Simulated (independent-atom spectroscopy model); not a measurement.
## X-ray reflectivity of Cr / WS₂ / MgO

Simulated: specular X-ray reflectivity by Parratt recursion with Névot-Croce roughness and Henke factors; no beam divergence or background; θ is the grazing angle of incidence, not 2θ. Photon energy 6930.3 eV; layers from the top.

```tsv
layer	density (g/cm³)	thickness (nm)	roughness of its top (nm)
Cr	7.04	2.48	0.83
WS₂	6.75	52.4	0.71
MgO	3.58	substrate	0.53
```

(θ (°), log₁₀ R): (0.070, -0.02), (0.090, -0.02), (0.110, -0.03), (0.130, -0.04), (0.150, -0.04), (0.170, -0.05), (0.190, -0.06), (0.210, -0.06), (0.230, -0.07), (0.250, -0.08), (0.270, -0.09), (0.290, -0.11), (0.310, -0.12), (0.330, -0.14), (0.350, -0.17), (0.370, -0.22), (0.390, -0.32), (0.410, -0.54), (0.430, -0.77), (0.450, -0.93), (0.470, -1.06), (0.490, -1.29), (0.510, -1.25), (0.530, -1.43), (0.550, -1.64), (0.570, -1.53), (0.590, -1.63), (0.610, -1.92), (0.630, -1.86), (0.650, -1.79), (0.670, -2.01), (0.690, -2.23), (0.710, -2.07), (0.730, -2.05), (0.750, -2.30), (0.770, -2.48), (0.790, -2.29), (0.810, -2.27), (0.830, -2.53), (0.850, -2.73), (0.870, -2.53), (0.890, -2.48), (0.910, -2.70), (0.930, -2.98), (0.950, -2.80), (0.970, -2.68), (0.990, -2.83), (1.010, -3.18), (1.030, -3.10), (1.050, -2.90), (1.070, -2.96), (1.090, -3.30), (1.110, -3.43), (1.130, -3.16), (1.150, -3.11), (1.170, -3.36), (1.190, -3.71), (1.210, -3.48), (1.230, -3.30), (1.250, -3.43)

The reflectivity stays below one half from 0.39° on. Away from its ends the grid shows 10 minima deeper than 0.02 in log₁₀ R, and log₁₀ R is -3.4 at 1.25°.
